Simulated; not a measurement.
HgS:
```xyz
6
Lattice="4.2008 0.0000 0.0000 -2.1004 3.6380 0.0000 0.0000 0.0000 9.5736" Properties=species:S:1:pos:R:3 pbc="T T T"
Hg     3.0784     0.0000     6.3824
Hg    -1.5392     2.6659     3.1912
Hg     0.5612     0.9721     0.0000
S      2.0317     0.0000     1.5956
S     -1.0159     1.7595     7.9780
S      1.0845     1.8785     4.7868
```

Relaxed with r²SCAN+D4.

### Question
Map the electron localisation function on the plane through (0.733, 0.000, 0.667) spanned by u = [1, 0, 0] and v = [0, 0, 1] in lattice vectors, from r²SCAN+D4 (plane waves, PAW).

### Answer
x is the fraction of u, y of v (the angle between them is 90°; rows are the nearest grid lines); atoms in the plane: Hg at (0.00, 0.00), S at (0.75, 0.50).
```
|8765543210000123455578|
|6555432100000012345556|
|5544322100000011234455|
|2222110000000000112222|
|1110000000000000000111|
|0000011111110000000000|
|0001122222221100000000|
|0011233444332210000000|
|0001233443322223332100|
|3100122222235788888863|
|7300012222357999999987|
|9730000124678740037999|
|9730000124678740037999|
|7300012222357999999987|
|3100122222235788888863|
|0001233443322223332100|
|0011233444332210000000|
|0001122222221100000000|
|0000011111110000000000|
|1110000000000000000111|
|2222110000000000112222|
|5544322100000011234455|
|6555432100000012345556|
|8765543210000123455578|
```
Scale: ten equal steps from 0.019 (start of '0') to 0.896 (end of '9'), in the order '0123456789'; x runs from 0.000 to 1.00, y from 0.000 (bottom) to 1.00 (top).

The density is the valence pseudo-density with augmentation charge, so density and ELF within about 1 Å of a nucleus are not all-electron values.

Space group P3_221. Symmetry was held in the r²SCAN+D4 relaxation; of distortions, only those at the zone centre were tested. Scalar-relativistic: spin–orbit coupling is off unless named, which matters more the heavier the elements.

Potentials: the later of the program's two PAW sets.
